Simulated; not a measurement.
Input file for the program:

Input:
```yaml
crystal:
  lattice:
    - [2.9716923974, 0.0, 0.0]
    - [0.0, 2.9716923974, 0.0]
    - [0.0, 0.0, 2.9716923974]
  atoms:
    - { symbol: Al, position: [0.0, 0.0, 0.0] }
    - { symbol: Rh, position: [0.5, 0.5, 0.5] }
kpoints:
  mp_grid: { grid: [14, 14, 14] }
  band_path:
    path:
      - [[0.0, 0.0, 0.0], [0.0, 0.5, 0.0], [0.5, 0.5, 0.0], [0.0, 0.0, 0.0], [0.5, 0.5, 0.5], [0.0, 0.5, 0.0]]  # Γ-X-M-Γ-R-X
      - [[0.5, 0.5, 0.5], [0.5, 0.5, 0.0]]  # R-M
    npoints: 18
basis: { xc_grid: 2 }
hamiltonian:
  xc: pbesol
  pseudopotentials: { kind: paw }
scf:
  n_extra_bands: 8
  convergence: { dr2_threshold: 0.0000000001 }
  occupations: { method: gaussian, width: 0.1 }
checkpoint: { write: metal.run }
output:
  forces: true
  stress: true
  eigenvalues: true
  cutoff_correction: 700 eV
  dos:
    e_range: [-15.0, 12.0]
    de: 0.05
    nscf_kmesh: { grid: [21, 21, 21] }
    projected: { site_lists: { cell: [Al, Rh] } }
```

Output (shortened):

```
Pseudopotential: Al, paw, valence charge 3
Pseudopotential: Rh, paw, valence charge 17
Functional definition: PBEsol
Crystal: 2 atoms, lattice volume = 26.243 Å³
Basis set: ecut = 420 eV, 485 PW (Γ), exchange–correlation on 40×40×40 points (8 copies of the dense FFT grid, shifted against one another)
Bands: 18, of which v1, the nominal top of the filled ones, is band 10 counted from 1 (9 counted from 0)
Symmetry: 48 space group operations
Space group: Pm-3m (ITA 221), of the structure as read, at distance tolerance 3.0e-5 Å
k-points: 120 of 2744
SCF iter   1: F=—  HF=-6865.476625 eV  |F-HF|=—  |Δ(HF+E_count)|=         —  Δρ=8.55e-3  dr2=2.00e-2  ethr=1.77e-3  ⟨swp⟩=5.0  Hψ=10440  notcnv=0  defer=57
preconditioner: auto → none
SCF iter   2: F=—  HF=-6865.473000 eV  |F-HF|=—  |Δ(HF+E_count)|=   3.63e-3  Δρ=2.02e-3  dr2=9.36e-4  ethr=9.99e-5  ⟨swp⟩=1.1  Hψ=3177  notcnv=0  defer=69
SCF iter   3: F=—  HF=-6865.472843 eV  |F-HF|=—  |Δ(HF+E_count)|=   1.57e-4  Δρ=5.61e-4  dr2=4.67e-5  ethr=4.68e-6  ⟨swp⟩=1.4  Hψ=2071  notcnv=0  defer=69
SCF iter   4: F=—  HF=-6865.472720 eV  |F-HF|=—  |Δ(HF+E_count)|=   1.23e-4  Δρ=4.20e-5  dr2=1.50e-7  ethr=2.33e-7  ⟨swp⟩=1.9  Hψ=2885  notcnv=0  defer=69
SCF iter   5: F=—  HF=-6865.472720 eV  |F-HF|=—  |Δ(HF+E_count)|=   3.27e-8  Δρ=3.80e-6  dr2=1.01e-9  ethr=7.52e-10  ⟨swp⟩=2.0  Hψ=2983  notcnv=0  defer=69
SCF iter   6: F=-6865.472720 eV  HF=-6865.472720 eV  |F-HF|=3.64e-12  |Δ(HF+E_count)|=  8.64e-11  Δρ=4.65e-7  dr2=6.93e-12  ethr=1.00e-12  ⟨swp⟩=7.9  Hψ=8838  notcnv=0
SCF 1 converged in 6 iterations: F = -6865.472720 eV  dr2 = 6.93e-12
NSCF: frozen V_eff on 110 k-points
NSCF: frozen V_eff on 286 k-points
SCF converged after 6 iterations
Free energy (F): -6865.472720 eV
Harris-Foulkes:  -6865.472720 eV  (|F-HF|=3.64e-12)
Internal energy: -6865.471398 eV  (E = F + TS)
E sigma→0 (E₀):  -6865.472059 eV
Entropy (-TS):   -0.001322 eV (-0.661 meV/atom)
Estimated correction to a cutoff of 700 eV: -0.002691 eV
Fermi energy:    17.116513 eV
--- Per-component energies (eV) ---
  E_band       = -145.037030
  E_kinetic    = 603.262035
  E_local      = -2166.233495  (includes V_loc(G=0)·N_el)
  E_nonlocal   = 366.895982
  E_hartree    = 819.311485
  E_xc         = -262.670813
  E_vxc        = -310.621886  (∫ρ·V_xc dr)
  E_paw        = -3979.638981  (= ΣΔE_a)
  E_vpaw       = -276.963458  (= ΣTr[D̂ρ^β])
  E_aug_tail   = 0.000845  (compensation charges beyond the density's cutoff)
  E_ewald      = -2246.693796
  E_core_change = 0.295339  (= ΣΔE_core)
  E_smearing   = -0.001322  (= −TS)
  E_closure    = 0.000000  (closes the sum)
  Σ components = -6865.472720   (vs F -6865.472720, Δ=0.00e0)
  [band-id]    e_kinetic+e_local+e_nonlocal+2·e_hartree+e_vxc+e_vpaw+e_augmentation_tail = -145.037006   (vs E_band -145.037030, Δ=2.46e-5)
--- Forces (eV/Å), atoms counted from 1 ---
  atom   1  Al     0.00000000     0.00000000     0.00000000
  atom   2  Rh     0.00000000     0.00000000     0.00000000
  max |Σ_I F_I| component: 0.0 eV/Å
--- Stress (GPa, compression-positive) ---
       -0.000369       0.000000       0.000000
        0.000000      -0.000369       0.000000
        0.000000       0.000000      -0.000369
  P = ⅓ Tr σ = -0.0004 GPa (-0.004 kbar)
--- Band table (eV; the first three rows and the last of 120) ---
  k-point 0: bands = ["-61.6869", "-29.5784", "-29.5784", "-29.5784", "6.2061", "12.0716", "12.0716", "15.3879", "15.3879", "15.3879", "22.1622", "22.1622", "22.1622", "26.6774", "26.6774", "31.0337", "36.2625", "36.2625"]
  k-point 1: bands = ["-61.6863", "-29.5861", "-29.5778", "-29.5778", "6.3035", "12.1024", "12.1063", "15.2888", "15.2888", "15.3981", "21.6046", "22.3397", "22.3397", "26.5059", "27.1208", "31.3482", "35.6697", "35.6697"]
  k-point 2: bands = ["-61.6849", "-29.6075", "-29.5761", "-29.5761", "6.5917", "12.1870", "12.1907", "15.0303", "15.0303", "15.4270", "20.4470", "22.8341", "22.8341", "26.0458", "27.8938", "32.3383", "34.4879", "34.4879"]
  k-point 119: bands = ["-61.6554", "-29.6974", "-29.6974", "-29.6974", "11.1619", "11.1619", "11.1619", "16.6405", "16.6405", "18.9189", "19.9257", "19.9257", "19.9257", "23.8865", "23.8865", "23.8865", "27.2527", "41.8297"]
```

Cost: roughly 12 core-seconds on shared cores.

The first step of the workflow began from a Materials Project structure, measured or hypothetical; the Crystallography Open Database copy checked does not list it. With Al and Rh taken as one species the cell has the higher symmetry Im-3m, so it may be an ordered model of a mixed-site phase. Whether it is the stable phase at ambient conditions was not checked. Symmetry was held in the PBEsol relaxation; of distortions, only those at the zone centre were tested. No spin polarisation was allowed. Scalar-relativistic: spin–orbit coupling is off unless named, which matters more the heavier the elements.

Potentials: the later of the program's two PAW sets.

The program is a plane-wave DFT code.
